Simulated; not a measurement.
## Computed properties of InAs

InAs:
```
CELL_PARAMETERS angstrom
      0.00000     2.87513     2.87513
      2.87513     0.00000     2.87513
      2.87513     2.87513     0.00000
ATOMIC_POSITIONS crystal
  As 0.00000 0.00000 0.00000
  In 0.50000 0.50000 0.50000
```

Space group Fm-3m (No. 225), rock salt; conventional cell a = b = c = 5.7503 Å, α = β = γ = 90.00°.

Method: PBE (plane waves, PAW). Structure relaxed to zero pressure with the same functional. Other levels are named where they apply.

**Cell and energy**

Volume per atom: 23.77 Å³
Density: 6.63 g/cm³
Formation energy from the elements (no fitted shifts): -41 meV/atom

**Electronic structure**

- Electronic character: metallic (no gap)
- Density of states at the Fermi level: 0.64 states/eV per atom (mean over ±0.08 eV)
- Gap with spin–orbit coupling: none (metallic)

**Mechanics**

Bulk modulus (Birch–Murnaghan fit): 60.6 GPa
Pressure derivative B′: 4.8
Elastic constants (relaxed ions, GPa): C11 = 125, C12 = 28.7, C44 = 16.7
Mechanical stability: stable (all eigenvalues of C positive)
Hill bulk and shear moduli: 60.9 and 26.0 GPa
Young's modulus: 68.3 GPa
Poisson's ratio: 0.31
Debye temperature from the elastic constants: 230 K

**Phonons**

- Highest zone-centre frequency: 108 cm^-1
- Zone-centre stability: no imaginary mode at Γ

**Charges**

- Bader charges = As -0.71, In +0.71 e

The cell is a constructed one: a structure type filled with these elements; the Crystallography Open Database copy checked does not list it. It is not the phase usual at ambient conditions (space group No. 216). Symmetry was held in the PBE relaxation. The volume moved by 17 % from the start of the relaxation. As this level gives no gap, shear constants depend on the k-mesh and smearing (Fermi–Dirac, 0.1 eV here). As this level gives no gap, phonon frequencies hold no LO–TO term and depend on the k-mesh and smearing (Fermi–Dirac, 0.1 eV here). The references are the lowest solids computed at this level, not always the standard phases. Spin–orbit coupling is left out wherever it is not named.

Potentials: the later of the program's two PAW sets.
